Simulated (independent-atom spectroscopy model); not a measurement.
**X-ray reflectivity of Ti / SnO₂ / SrTiO₃**

Model calculation of the specular X-ray reflectivity by Parratt recursion with Névot-Croce roughness and Henke factors; no beam divergence or background; θ is the grazing angle of incidence, not 2θ. Photon energy 10000 eV; layers from the top.

```
 layer  density (g/cm³)  thickness (nm)  roughness of its top (nm)
    Ti             4.51            6.49                        0.3
  SnO₂             6.74            11.7                       0.29
SrTiO₃             5.12       substrate                       0.64
```

| θ (°) | log₁₀ R |
| --- | --- |
| 0.09 | -0.02 |
| 0.13 | -0.03 |
| 0.17 | -0.04 |
| 0.21 | -0.07 |
| 0.25 | -0.14 |
| 0.29 | -0.55 |
| 0.33 | -1.92 |
| 0.37 | -2.19 |
| 0.41 | -2.07 |
| 0.45 | -2.48 |
| 0.49 | -2.33 |
| 0.53 | -2.14 |
| 0.57 | -2.21 |
| 0.61 | -2.49 |
| 0.65 | -2.82 |
| 0.69 | -2.90 |
| 0.73 | -2.95 |
| 0.77 | -3.21 |
| 0.81 | -3.82 |
| 0.85 | -4.19 |
| 0.89 | -3.75 |
| 0.93 | -3.66 |
| 0.97 | -3.78 |
| 1.01 | -3.80 |
| 1.05 | -3.65 |
| 1.09 | -3.58 |
| 1.13 | -3.65 |
| 1.17 | -3.85 |
| 1.21 | -4.08 |
| 1.25 | -4.20 |
| 1.29 | -4.30 |
| 1.33 | -4.53 |
| 1.37 | -4.96 |
| 1.41 | -5.09 |
| 1.45 | -4.77 |
| 1.49 | -4.62 |
| 1.53 | -4.61 |
| 1.57 | -4.61 |
| 1.61 | -4.58 |
| 1.65 | -4.55 |
| 1.69 | -4.60 |
| 1.73 | -4.73 |
| 1.77 | -4.93 |
| 1.81 | -5.13 |
| 1.85 | -5.31 |
| 1.89 | -5.52 |
| 1.93 | -5.75 |
| 1.97 | -5.77 |
| 2.01 | -5.56 |
| 2.05 | -5.40 |

The reflectivity stays below one half from 0.29° on. Away from its ends the grid shows 6 minima deeper than 0.02 in log₁₀ R, and log₁₀ R is -5.4 at 2.05°.
